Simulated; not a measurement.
TiO₂:
```cif
data_O4Ti2
_chemical_formula_sum 'Ti2 O4'
_space_group_name_H-M_alt 'P 1'
_space_group_IT_number 1
_cell_length_a 5.41903
_cell_length_b 5.41903
_cell_length_c 5.41903
_cell_angle_alpha 139.631
_cell_angle_beta 139.631
_cell_angle_gamma 58.414
loop_
_space_group_symop_operation_xyz
  'x, y, z'
loop_
_atom_site_label
_atom_site_type_symbol
_atom_site_fract_x
_atom_site_fract_y
_atom_site_fract_z
_atom_site_occupancy
Ti1 Ti 0.00000 0.00000 0.00000 1
Ti2 Ti 0.75000 0.25000 0.50000 1
O1 O 0.95792 0.45792 0.50000 1
O2 O 0.20792 0.20792 0.00000 1
O3 O 0.79208 0.79208 0.00000 1
O4 O 0.54208 0.04208 0.50000 1
```

This is the LDA-relaxed structure.

Task: All from LDA in a plane-wave PAW code, unless another level is named. Predict the static dielectric constant ε0 (ions relaxed, cell fixed).

Result: 52.8 (xx = yy), 27.3 (zz).

Task: And the Born charges (a third of the trace)?

Result: Ti +6.28, O -3.14 e.

Task: And the electronic dielectric constant ε∞ (DFPT)?

Result: 6.87 (xx = yy), 6.27 (zz).

Space group I4_1/amd (anatase). The cell was relaxed with LDA under the symmetry of its start; of distortions, only those at the zone centre were tested. The run is not spin-polarised.

Potentials: the earlier of the program's two PAW sets. The files were generated under PBE; for other functionals the program regenerates the frozen cores, and for LDA and PBEsol the local potential too.
